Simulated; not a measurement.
The relaxed structure here is a generated cell of SiNi2: the first start was made by placing the elements on the sites of a structure type, and the end was not matched to a known phase here, so it may be hypothetical.

The end point of a relaxation of SiNi₂. Calculation: r2SCAN (plane waves to 500 eV, PAW, scalar-relativistic).

```xyz
6
Lattice="3.7536 0.0000 0.0000 0.0000 2.6970 0.0000 -0.0012 0.0000 6.3847" Properties=species:S:1:pos:R:3 pbc="T T T"
Si     2.8143     0.6743     4.7502
Si     0.9381     2.0228     1.6345
Ni     0.9380     2.0228     3.8902
Ni     2.8152     2.0228     0.3233
Ni     2.8144     0.6743     2.4945
Ni     0.9372     0.6743     6.0614
```

### Question
Determine the symmetry and give the standard cell with its independent sites.

### Answer
Space group Pmmn, origin choice 1 (No. 59); a = 2.6970 Å, b = 3.7536 Å, c = 6.3847 Å, α = β = γ = 90.00°

```json
[
 {"atom": "Si", "site": "2b", "symmetry": "mm2", "x": "0.0000", "y": "0.5000", "z": "0.2560"},
 {"atom": "Ni", "site": "2b", "symmetry": "mm2", "x": "0.5000", "y": "0.0000", "z": "0.3907"},
 {"atom": "Ni", "site": "2a", "symmetry": "mm2", "x": "0.0000", "y": "0.0000", "z": "0.0506"}
]
```

### Question
Give the shortest distances between elements (the closest pairs, up to four, under 3.6 Å).

### Answer
Ni–Si 2.26 Å; Ni–Ni 2.40 Å; Si–Si 2.70 Å.

The volume per atom comes out as 10.77 Å³ and the density is 7.47 g/cm³. The band gap is zero (metallic) and the density of states at the Fermi level comes out as about 0.36 states/eV/atom (0.05 eV Fermi–Dirac broadening, 12×17×8 k-mesh).

No spin polarisation in the result. A magnetic state may lie lower.

It was reached from a disturbed copy of a P6/mmm (No. 191) cell, against which it lies -0.42 eV/atom.
